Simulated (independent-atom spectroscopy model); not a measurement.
## Angle-resolved photoemission from 1 nm Al₂O₃ on GaN

Model calculation of the angle-resolved photoelectron peak ratio of a uniform film on a substrate, with effective attenuation lengths from TPP-2M inelastic mean free paths (nominal band gaps) corrected for elastic scattering by the single-scattering albedo, Dirac-Hartree-Slater cross sections, magic-angle geometry in the dipole approximation. Angles are from the surface normal. Film Al₂O₃ (3.85 g/cm³) on GaN (6.15 g/cm³), photon energy 1486.7 eV, peaks O 1s (film) and Ga 2p3/2 (substrate).

Attenuation lengths: 2.08 nm for the film peak in the film, 0.939 nm for the substrate peak in the film and 0.707 nm in the substrate.

The ratio is R = R∞·[1 − exp(−d/(L_f cos θ))]/exp(−d/(L_s cos θ)), with L_f and L_s the first two lengths and R∞ = 0.6198 the ratio of the bulk signals, which holds the third.

```
emission angle (°)  film/substrate ratio
                 0                 0.687
                10                 0.707
                20                 0.772
                30                 0.904
                40                  1.16
                45                  1.38
                50                  1.71
                55                  2.26
```
